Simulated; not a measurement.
An input:

Input:
```yaml
crystal:
  lattice:
    - [-1.4070855811, 1.4070855811, 1.4070855811]
    - [1.4070855811, -1.4070855811, 1.4070855811]
    - [1.4070855811, 1.4070855811, -1.4070855811]
  atoms:
    - { symbol: Cr, position: [0.0, 0.0, 0.0] }
kpoints:
  mp_grid: { grid: [20, 20, 20] }
basis: { xc_grid: 2 }
hamiltonian:
  xc: pbesol
  pseudopotentials: { kind: paw }
scf:
  occupations: { method: gaussian, width: 0.1 }
relax:
  f_tol: 0.002
  max_steps: 60
  cell: { stress_tol: 0.03 }
output: { eigenvalues: true }
```

### Question
How many symmetry operations and irreducible k-points will the run report?

### Answer
48 operations, 256 of 8000 k-points.

### Question
With a cutoff of 420 eV, how many plane waves at Γ?

### Answer
225.

It took about 7 core-seconds (a rough figure) on shared server cores.

Space group Im-3m (bcc (W type)). Symmetry was held in the PBEsol relaxation. The run is not spin-polarised. Textbook magnetic order: a spin-density-wave antiferromagnet.

Potentials: the later of the program's two PAW sets.

The program is a plane-wave DFT code.
